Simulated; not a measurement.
The start is a generated cell, NbN built in the rocksalt structure type. The structure is fully relaxed (lattice and positions, P = 0) with PBE (plane waves to 420 eV, PAW, scalar-relativistic). The first steps use a coarse 9×9×9 k-mesh.

Starting cell:
```
NbN
1.0
    0.00000     2.11551     2.11551
    2.11551     0.00000     2.11551
    2.11551     2.11551     0.00000
N Nb
1 1
Direct
  0.00000   0.00000   0.00000
  0.50000   0.50000   0.50000
```

Task: What pressure does the first self-consistent step give?

Result: +54 GPa (positive: the cell is compressed).

Task: By how much does the energy per atom fall from start to end?

Result: 0.20 eV/atom.

Task: How does the volume change?

Result: +14.1 %, from 9.47 to 10.80 Å³/atom.

Task: How do the shortest distances between atoms change?

Result: The closest pairs of elements (up to four, under 3.6 Å), start → end: N–Nb 2.12 → 2.21 Å; N–N 2.99 → 3.13 Å; Nb–Nb 2.99 → 3.13 Å.

Task: What band gap does the relaxed structure have at this level?

Result: Zero (metallic).

Task: What does it relax into? Give the structure.

Result: 
Space group Fm-3m (No. 225); a = b = c = 4.4213 Å, α = β = γ = 90.00°

| atom | site | symmetry | x | y | z |
|---|---|---|---|---|---|
| N | 4a | m-3m | 0.0000 | 0.0000 | 0.0000 |
| Nb | 4b | m-3m | 0.5000 | 0.5000 | 0.5000 |
(The calculation used a cell of 2 atoms; values per cell refer to that cell.)

The space group stays Fm-3m (No. 225) (the run could not lower it); the end is rock salt type, with 2 atoms in the primitive cell. Final values are on a 18×18×18 k-mesh of the relaxed cell. No spin polarisation in the result.

The run could not lose the symmetry of its start.

All atoms sit on sites fixed by symmetry, so only the cell could relax.
